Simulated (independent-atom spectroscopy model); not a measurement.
**X-ray reflectivity of LiNbO₃ / GaP / Si**

Model calculation of the specular X-ray reflectivity by Parratt recursion with Névot-Croce roughness and Henke factors; no beam divergence or background; θ is the grazing angle of incidence, not 2θ. Photon energy 8047.8 eV; layers from the top.

```csv
layer,density (g/cm³),thickness (nm),roughness of its top (nm)
LiNbO₃,4.07,8.5,0.25
GaP,3.68,53.2,0.45
Si,2.33,substrate,0.95
```

(θ (°), log₁₀ R): (0.070, -0.01), (0.090, -0.01), (0.110, -0.01), (0.130, -0.02), (0.150, -0.02), (0.170, -0.03), (0.190, -0.03), (0.210, -0.04), (0.230, -0.05), (0.250, -0.08), (0.270, -0.37), (0.290, -0.54), (0.310, -0.74), (0.330, -0.94), (0.350, -1.12), (0.370, -1.13), (0.390, -1.52), (0.410, -1.41), (0.430, -1.59), (0.450, -1.92), (0.470, -1.77), (0.490, -1.99), (0.510, -2.30), (0.530, -2.12), (0.550, -2.30), (0.570, -2.63), (0.590, -2.41), (0.610, -2.50), (0.630, -2.82), (0.650, -2.61), (0.670, -2.60), (0.690, -2.87), (0.710, -2.78), (0.730, -2.68), (0.750, -2.87), (0.770, -2.94), (0.790, -2.80), (0.810, -2.89), (0.830, -3.08), (0.850, -3.00)

The reflectivity stays below one half from 0.27° on. Away from its ends the grid shows 8 minima deeper than 0.02 in log₁₀ R, and log₁₀ R is -3.0 at 0.85°. Above the critical angle this step would barely resolve the fastest fringes.
